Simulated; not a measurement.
# How far is this SnClF from the hull?

Level of theory: DFT PBE, scalar-relativistic, plane waves, PAW. All cells share a 420 eV cutoff and Γ-centred k meshes spaced at most about 0.3 Å⁻¹ (2π included). No spin polarisation.

Energies over the elements count from the elements' standard structures at the same level (Cl₂, F₂ as molecules), with no fitted energy shifts. The references include grey tin.

Temperature and zero-point effects are left out. Weakly bound directions are ill-defined at this level, which has no dispersion term (P3m1, Pnma), and this can change margins and order among such cells.

The competitors are the elements and 12 reference phases of this chemical system (from databases or known types, among them ClF, ClF3, ClF5, Sn2ClF3, Sn3F8, SnCl, SnCl2, SnCl4), relaxed at the same level; other known phases may be missing.

The candidate was reached from: random cell.

```cif
data_structure
_symmetry_space_group_name_H-M 'P3m1'
_symmetry_Int_Tables_number 156
_cell_length_a 4.9923
_cell_length_b 4.9923
_cell_length_c 4.6778
_cell_angle_alpha 90.000
_cell_angle_beta 90.000
_cell_angle_gamma 120.000
_cell_volume 100.97
loop_
_atom_site_label
_atom_site_type_symbol
_atom_site_symmetry_multiplicity
_atom_site_Wyckoff_symbol
_atom_site_fract_x
_atom_site_fract_y
_atom_site_fract_z
_atom_site_occupancy
Sn1 Sn 1 b 0.33333 0.66667 0.83966 1
Cl1 Cl 1 c 0.66667 0.33333 0.84876 1
F1 F 1 b 0.33333 0.66667 0.28284 1
```

Question: Is it stable, and against what?

Answer: Not the lowest form: another structure of the same formula lies lower. Its formation energy is -1.527 eV/atom. The lowest competing phase at this composition is this:

```csv
phase,space group,source,share of atoms,ΔE_f (eV/atom)
SnClF,Pnma (No. 62),COD,1.0000,-1.673
```

The candidate lies 146 meV/atom above this phase. The candidate matches no cell in the subsets of the Crystallography Open Database and the Materials Project at hand. It is metastable at best. Whether it is a true minimum wasn't tested by phonons.
